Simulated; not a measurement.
Unnamed-code input:

Unnamed-code input:
```yaml
crystal:
  lattice:
    - [0.0, 3.205370579, 3.205370579]
    - [3.205370579, 0.0, 3.205370579]
    - [3.205370579, 3.205370579, 0.0]
  atoms:
    - { symbol: Cd, position: [0.0, 0.0, 0.0] }
    - { symbol: Te, position: [0.25, 0.25, 0.25] }
kpoints:
  mp_grid: { grid: [8, 8, 8] }
basis: { xc_grid: 2 }
hamiltonian:
  xc: lda
  pseudopotentials: { paw: { folder: ./paw }, kind: paw }
scf:
  occupations: { method: gaussian, width: 0.01 }
relax:
  f_tol: 0.002
  max_steps: 60
  cell: { stress_tol: 0.008 }
output: { eigenvalues: true }
```

Output (shortened):

```
Relaxation: its limit of steps is 60 (relax.max_steps)
Pseudopotentials: kind: paw
Pseudopotential: Cd, paw, valence charge 20
Pseudopotential: Te, paw, valence charge 16
Functional definition: SPW92
Crystal: 2 atoms, lattice volume = 65.867 Å³
Basis set: ecut = 420 eV, 1243 PW (Γ), exchange–correlation on 64×64×64 points (8 copies of the dense FFT grid, shifted against one another)
Bands: 22, of which v1, the nominal top of the filled ones, is band 18 counted from 1 (17 counted from 0)
Symmetry: 24 space group operations
Space group: F-43m (ITA 216), of the structure as read, at distance tolerance 4.0e-5 Å
k-points: 29 of 512 (time reversal used)
PAW frozen core: Cd, regenerated for the run's functional, and the local potential with it
PAW frozen core: Te, regenerated for the run's functional, and the local potential with it
Initial density: superposition of atomic densities (chi_scale 0.1, normalization cell, long waves kept (reshape's long-wave potential 0.00 eV rms))
Initial wavefunctions: pseudopotential atomic-orbital guess
Eigensolver: davidson
Functional: x = slater, c = lda
all-band conjugate gradients solve this SCF's bands
SCF 1 converged in 7 iterations: F = -14945.943295 eV  dr2 = 4.61e-9
relax step   1: F+E_penalty+E_count = -14945.94329488 eV  Δ(F+E_penalty+E_count) = +0.000e0 eV  max|allowed force component| = 1.573e-16 eV/Å  Δτ_max = 0.0000 Å  P = -0.035 GPa  Ω = 65.867 Å³  (7 SCF iters, dr2 threshold 1.00e-7 eV, accepted)
density extrapolation: transplant  |δρ|_rms = 1.540e-2 e/Å³  SAD shift = 1.492e-3 e/Å³
Crystal: 2 atoms, lattice volume = 65.786 Å³
Initial density: handed on by an earlier stage of this run
Initial wavefunctions: those handed on with the density
SCF 2 converged in 4 iterations: F = -14945.943312 eV  dr2 = 3.35e-10
relax step   2: F+E_penalty+E_count = -14945.94331212 eV  Δ(F+E_penalty+E_count) = -1.724e-5 eV  max|allowed force component| = 6.476e-17 eV/Å  Δτ_max = 0.0000 Å  P = +0.022 GPa  Ω = 65.786 Å³  energy of the carried Pulay correction = +1.388e-5 eV  (4 SCF …
density extrapolation: transplant  |δρ|_rms = 1.541e-2 e/Å³  SAD shift = 5.720e-4 e/Å³
Crystal: 2 atoms, lattice volume = 65.817 Å³
SCF 3 converged in 4 iterations: F = -14945.943309 eV  dr2 = 4.35e-11
relax step   3: F+E_penalty+E_count = -14945.94330889 eV  Δ(F+E_penalty+E_count) = +3.229e-6 eV  max|allowed force component| = 1.850e-17 eV/Å  Δτ_max = 0.0000 Å  P =  0.000 GPa  Ω = 65.817 Å³  energy of the carried Pulay correction = +8.561e-6 eV  (4 SCF …
Crystal: 2 atoms, lattice volume = 65.817 Å³
Initial wavefunctions: pseudopotential atomic-orbital guess (no wavefunctions were taken with the density)
SCF 4 converged in 6 iterations: F = -14945.943306 eV  dr2 = 3.04e-14
relax step   4: F+E_penalty+E_count = -14945.94330587 eV  Δ(F+E_penalty+E_count) = +3.018e-6 eV  max|allowed force component| = 3.469e-17 eV/Å  Δτ_max = 0.0000 Å  P = +0.000 GPa  Ω = 65.817 Å³  stress off target by 2.25e-5 GPa  SCF on the basis re-selected at …
SCF converged after 6 iterations
Stability not checked: this state was not tested for a lower state beside it, because too few of the mixer's solves of this state at the end of the SCF gave a …
Free energy (F): -14945.943306 eV
Harris-Foulkes:  -14945.943306 eV  (|F-HF|=7.28e-12)
Internal energy: -14945.943306 eV  (E = F + TS)
E sigma→0 (E₀):  -14945.943306 eV
Fermi energy:    7.919506 eV
--- Per-component energies (eV) ---
  E_band       = -786.291465
  E_kinetic    = 615.245533
  E_local      = -5748.470011  (includes V_loc(G=0)·N_el)
  E_nonlocal   = 199.125814
  E_hartree    = 2702.989100
  E_xc         = -277.688158
  E_vxc        = -298.796002  (∫ρ·V_xc dr)
  E_paw        = -8483.304775  (= ΣΔE_a)
  E_vpaw       = -959.375368  (= ΣTr[D̂ρ^β])
  E_aug_tail   = 0.000361  (compensation charges beyond the density's cutoff)
  E_ewald      = -3955.286382
  E_core_change = 1.445212  (= ΣΔE_core)
  E_smearing   =  0.000000  (= −TS)
  E_closure    =  0.000000  (closes the sum)
  Σ components = -14945.943306   (vs F -14945.943306, Δ=0.00e0)
--- Forces (eV/Å), atoms counted from 1 ---
  atom   1  Cd     0.00000000     0.00000000     0.00000000
  atom   2  Te     0.00000000     0.00000000     0.00000000
  max |Σ_I F_I| component: 5.09e-17 eV/Å
--- Stress (GPa, compression-positive) ---
        0.000022       0.000000       0.000000
        0.000000       0.000022       0.000000
        0.000000       0.000000       0.000022
  P = ⅓ Tr σ = 0.0000 GPa (0.000 kbar)
  The stress holds the Pulay correction. Without it, at fixed plane waves, as pw.x and ABINIT print it: P = -0.0276 GPa
  The stress includes an estimate of the error left by incomplete SCF convergence (largest component 0.0000 GPa).
--- Band table (eV; the first three rows and the last of 29) ---
  k-point 0: bands = ["-94.3688", "-55.5050", "-55.5050", "-55.5050", "-28.4350", "-28.4350", "-28.4350", "-28.4250", "-28.4250", "-3.8574", "-0.7713", "-0.7713", "-0.7713", "-0.4817", "-0.4817", "7.6133", "7.6133", "7.6133", "8.2255", "12.1260", "12.1260", "12.1260"]
  k-point 1: bands = ["-94.3688", "-55.5050", "-55.5050", "-55.5050", "-28.4350", "-28.4350", "-28.4350", "-28.4250", "-28.4250", "-3.7934", "-0.7590", "-0.7590", "-0.7260", "-0.4828", "-0.4828", "6.2953", "7.4637", "7.4637", "9.1633", "12.0928", "12.3489", "12.3489"]
  k-point 2: bands = ["-94.3688", "-55.5051", "-55.5050", "-55.5050", "-28.4351", "-28.4349", "-28.4349", "-28.4249", "-28.4249", "-3.6375", "-0.7315", "-0.7315", "-0.5693", "-0.4825", "-0.4825", "4.7283", "7.1496", "7.1496", "9.4794", "12.7008", "12.7008", "12.8862"]
  k-point 28: bands = ["-94.3688", "-55.5051", "-55.5051", "-55.5050", "-28.4350", "-28.4349", "-28.4343", "-28.4249", "-28.4246", "-3.2849", "-0.6333", "-0.6316", "-0.5149", "-0.4837", "0.1198", "3.1929", "5.1285", "5.2374", "11.8843", "12.1729", "13.0787", "13.7945"]
  band table: 22 of 22 bands, residual norms ≤ 1.0e-3 eV
--- Relaxed structure (3 steps of the walk, 3 accepted, 1 SCFs on fresh bases) ---
  F+E_penalty+E_count = -14945.94330587 eV   max|allowed force component| = 3.469e-17 eV/Å   (the final SCF, on the basis selected at the relaxed cell)
to start a new deck from the relaxed geometry:
  cell:  # Å, volume = 65.8167 Å³
    - [0.0, 3.204561558127152, 3.204561558127152]
    - [3.204561558127152, 0.0, 3.204561558127152]
    - [3.204561558127152, 3.204561558127152, 0.0]
  atoms:
    - { symbol: Cd, position: [0.0, 0.0, 0.0] }
    - { symbol: Te, position: [0.25, 0.25, 0.25] }
```

Cost: around 26 core-seconds (rough) on shared cores.

The cell was relaxed with LDA under the symmetry of its start. Spin–orbit coupling is left out wherever it is not named.

Potentials: the earlier of the program's two PAW sets. The files were generated under PBE; for other functionals the program regenerates the frozen cores, and for LDA and PBEsol the local potential too.

The unnamed code is a plane-wave DFT program.
